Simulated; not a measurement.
A starting guess for WS$_{2}$:

```xyz
6
Lattice="5.8701 0.0000 0.0000 0.0000 5.8701 0.0000 0.0000 0.0000 3.7804" Properties=species:S:1:pos:R:3 pbc="T T T"
W      0.0000     0.0000     0.0000
W      2.9351     2.9351     1.8902
S      1.7902     1.7902     0.0000
S      4.7252     1.1449     1.8902
S      1.1449     4.7252     1.8902
S      4.0800     4.0800     0.0000
```

Problem. What pressure and largest force component does the unnamed program at the PBE level (PAW) find here?

Solution. -13.3 GPa and 0.22 eV/Å.

Problem. Cell and atoms are relaxed under the start's symmetry. What changes?

Solution. The volume shrinks by 14.4 % and the energy changes by -240 meV/atom; space group P4_2/mnm. Structure at the end of this first relaxation, on a coarse k-mesh:
```xyz
6
Lattice="5.8748 0.0000 0.0000 0.0000 5.8748 0.0000 0.0000 0.0000 3.2299" Properties=species:S:1:pos:R:3 pbc="T T T"
W      0.0000     0.0000     0.0000
W      2.9374     2.9374     1.6149
S      1.6819     1.6819     0.0000
S      4.6193     1.2555     1.6149
S      1.2555     4.6193     1.6149
S      4.1929     4.1929     0.0000
```

The cell is a constructed one: a structure type filled with these elements; neither database checked (COD, Materials Project) lists it. It is not the phase usual at ambient conditions (space group No. 194). The cell was relaxed with PBE under the symmetry of its start; its stability against distortions is not shown here. No spin polarisation was allowed. Spin–orbit coupling is left out wherever it is not named.

Potentials: the later of the program's two PAW sets.
